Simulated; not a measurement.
# Zincblende alloy of ZnSe and BeSe (60 of 64 Zn sites exchanged), 128 atoms

PAW, plane waves. PBEsol relaxation of volume and atoms (shape held) at the single k point (½, ½, ½); single points on the relaxed atoms at the Γ point alone, onto which points of the small cell's zone fold. Arrangement: quasirandom. No spin–orbit coupling unless named.

Relaxed structure:

```
Zn Be Se
1.0
     0.00000   10.32265   10.32265
    10.32265    0.00000   10.32265
    10.32265   10.32265    0.00000
Zn Be Se
4 60 64
Direct
  0.99980 0.99929 0.99982
  0.75067 0.25079 0.74987
  0.99919 0.25324 0.99832
  0.99960 0.24980 0.25379
  0.50024 0.99982 0.99970
  0.00020 0.50523 0.99703
  0.99995 0.99702 0.50264
  0.25294 0.24993 0.24994
  0.49960 0.50057 0.99952
  0.49998 0.99994 0.49990
  0.74403 0.24980 0.25261
  0.99956 0.50075 0.49976
  0.25030 0.74947 0.24995
  0.25266 0.24995 0.74686
  0.49963 0.50029 0.49991
  0.74970 0.75019 0.24987
  0.25002 0.75026 0.74961
  0.74971 0.75029 0.74971
  0.99992 0.99452 0.25536
  0.25501 0.25043 0.99713
  0.49964 0.99988 0.24994
  0.74441 0.25269 0.00223
  0.00003 0.50288 0.24976
  0.25222 0.74755 0.99979
  0.00219 0.99754 0.74734
  0.25042 0.25015 0.49943
  0.49930 0.50044 0.24990
  0.74978 0.74975 0.00000
  0.49983 0.99998 0.74985
  0.74718 0.25009 0.49960
  0.00018 0.50274 0.74694
  0.25006 0.74983 0.50002
  0.49740 0.50230 0.74983
  0.74981 0.75010 0.49972
  0.25247 0.99725 0.25021
  0.49741 0.25036 0.00151
  0.74710 0.00008 0.25215
  0.00014 0.74806 0.99986
  0.00214 0.25050 0.49918
  0.25025 0.50011 0.24984
  0.50012 0.75019 0.99964
  0.25213 0.00024 0.74723
  0.49963 0.24977 0.50014
  0.74711 0.50257 0.24955
  0.74977 0.99761 0.74976
  0.99962 0.74977 0.50036
  0.24988 0.50049 0.74932
  0.49996 0.75007 0.49970
  0.74987 0.50278 0.74979
  0.25519 0.99736 0.00012
  0.74750 0.99744 0.00196
  0.25009 0.50038 0.99964
  0.25016 0.99987 0.49953
  0.49936 0.25007 0.25000
  0.74698 0.50271 0.00022
  0.74971 0.99983 0.49998
  0.99976 0.74765 0.25205
  0.00243 0.25266 0.74486
  0.25006 0.50019 0.49960
  0.50006 0.75021 0.24959
  0.49775 0.24992 0.74972
  0.75002 0.50228 0.49714
  0.00001 0.74989 0.74987
  0.49985 0.75016 0.74975
  0.07164 0.05437 0.07202
  0.56113 0.06285 0.06249
  0.06294 0.56294 0.06256
  0.06275 0.06286 0.56085
  0.31381 0.31301 0.31263
  0.56100 0.56409 0.06261
  0.56251 0.06259 0.56263
  0.79948 0.31685 0.31485
  0.06271 0.56393 0.56113
  0.31387 0.81116 0.31262
  0.31242 0.31303 0.81088
  0.56258 0.56273 0.56240
  0.81242 0.81281 0.31241
  0.81719 0.31758 0.81706
  0.31255 0.81288 0.81243
  0.81263 0.81122 0.81265
  0.06680 0.04962 0.31832
  0.31259 0.31317 0.06367
  0.56097 0.06277 0.31368
  0.79914 0.31703 0.06808
  0.06285 0.56274 0.31381
  0.31398 0.81111 0.06261
  0.06650 0.06698 0.79956
  0.31381 0.31283 0.56096
  0.56100 0.56403 0.31257
  0.81264 0.81126 0.06367
  0.56255 0.06253 0.81246
  0.81668 0.31673 0.54924
  0.06274 0.56407 0.81084
  0.31270 0.81271 0.56235
  0.56247 0.56287 0.81231
  0.81238 0.81267 0.56251
  0.07180 0.32271 0.05466
  0.31261 0.06259 0.31251
  0.55929 0.31432 0.06255
  0.81223 0.06239 0.31271
  0.06678 0.79934 0.06664
  0.06291 0.31451 0.56054
  0.31254 0.56270 0.31255
  0.56276 0.81267 0.06237
  0.31253 0.06262 0.81253
  0.56106 0.31293 0.56358
  0.81259 0.56393 0.31092
  0.81650 0.05024 0.81624
  0.06270 0.81103 0.56398
  0.31119 0.56406 0.81242
  0.56254 0.81266 0.56247
  0.81270 0.56402 0.81270
  0.31412 0.06284 0.06272
  0.79948 0.06695 0.06644
  0.06894 0.31788 0.31610
  0.31368 0.56154 0.06255
  0.31377 0.06286 0.56098
  0.55902 0.31301 0.31404
  0.81260 0.56267 0.06242
  0.81251 0.06252 0.56243
  0.06288 0.80934 0.31416
  0.06822 0.31720 0.79858
  0.31261 0.56277 0.56235
  0.56250 0.81276 0.31249
  0.55021 0.31678 0.81614
  0.81240 0.56280 0.56238
  0.06387 0.81142 0.81248
  0.56248 0.81279 0.81236
```

Problem. What are the mean bond lengths by pair (pairs within 1.2 times the sum of covalent radii, less contacts 15 % beyond the pair's median; cation–cation pairs of compounds aside; long ionic contacts are cut short by that bound)?

Solution. Be–Se 2.226 ± 0.012 Å (standard deviation, 240 bonds); Se–Zn 2.384 ± 0.006 Å (standard deviation, 16 bonds).

Problem. What gap lies between the top filled and the lowest empty level in the single points?

Solution. HSE06 3.42 eV (89 s on NVIDIA GB200).
